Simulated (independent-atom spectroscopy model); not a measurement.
**X-ray reflectivity of Nb / Cu / Bi₂Se₃ / Si**

Calculated: specular X-ray reflectivity by Parratt recursion with Névot-Croce roughness and Henke factors; no beam divergence or background; θ is the grazing angle of incidence, not 2θ. Photon energy 8047.8 eV; layers from the top.

| layer | density (g/cm³) | thickness (nm) | roughness of its top (nm) |
| --- | --- | --- | --- |
| Nb | 7.97 | 19.4 | 0.28 |
| Cu | 8.3 | 31 | 0.98 |
| Bi₂Se₃ | 5.83 | 34.2 | 0.33 |
| Si | 2.33 | substrate | 0.87 |

(θ (°), log₁₀ R): (0.060, -0.01), (0.070, -0.01), (0.080, -0.01), (0.090, -0.01), (0.100, -0.01), (0.110, -0.02), (0.120, -0.02), (0.130, -0.02), (0.140, -0.02), (0.150, -0.02), (0.160, -0.02), (0.170, -0.03), (0.180, -0.03), (0.190, -0.03), (0.200, -0.03), (0.210, -0.03), (0.220, -0.04), (0.230, -0.04), (0.240, -0.04), (0.250, -0.05), (0.260, -0.05), (0.270, -0.05), (0.280, -0.06), (0.290, -0.06), (0.300, -0.07), (0.310, -0.07), (0.320, -0.08), (0.330, -0.09), (0.340, -0.10), (0.350, -0.11), (0.360, -0.14), (0.370, -0.17), (0.380, -0.25), (0.390, -0.45), (0.400, -0.48), (0.410, -0.56), (0.420, -0.88), (0.430, -0.80), (0.440, -0.79), (0.450, -0.95), (0.460, -1.19), (0.470, -1.38), (0.480, -1.20), (0.490, -1.07), (0.500, -1.20), (0.510, -1.58), (0.520, -1.68), (0.530, -1.44), (0.540, -1.37), (0.550, -1.42)

The reflectivity stays below one half from 0.39° on. Away from its ends the grid shows 3 minima deeper than 0.02 in log₁₀ R, and log₁₀ R is -1.4 at 0.55°.
